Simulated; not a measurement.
LaLuO3 (cubic perovskite), relaxed with PBEsol (plane waves, PAW): a = b = c = 4.1930 Å, α = β = γ = 90.00°.

| Property | Value |
|---|---|
| gap (eV) | 1.43 |
| ΔH_f (eV/atom) | -3.11 |
| B₀ by P(V) fit (GPa) | 150 |
| K_Hill (GPa) | 150 |
| G_Hill (GPa) | 77.8 |
| ε∞ | 5.92 |
| highest Γ mode, no LO–TO term (cm⁻¹) | 648 |
| Θ_D (K) | 418 |

Q: The same phase is relaxed and computed with LDA in the same code. What are the cell and these values now?

A: a = b = c = 4.153 Å, α = β = γ = 90.00°.

- gap (eV): 1.37
- ΔH_f (eV/atom): -3.25
- B₀ by P(V) fit (GPa): 163
- K_Hill (GPa): 163
- G_Hill (GPa): 82.6
- ε∞: 5.93
- highest Γ mode, no LO–TO term (cm⁻¹): 669
- Θ_D (K): 429

Constructed cells (a structure type filled with these elements, in neither database checked): LaLuO3, cubic perovskite. Unstable at this level: LaLuO3, cubic perovskite with PBEsol; LaLuO3, cubic perovskite with LDA. All cells were relaxed under the symmetry of their starts (and spin orders); stability against distortions was not tested throughout. Scalar-relativistic: spin–orbit coupling is off unless named, which matters more the heavier the elements.

Potentials: the earlier of the program's two PAW sets. The files were generated under PBE; for other functionals the program regenerates the frozen cores, and for LDA and PBEsol the local potential too.

The program is a plane-wave DFT code.

Formation energies count from the lowest solids of the elements computed at the same level, not from gases.
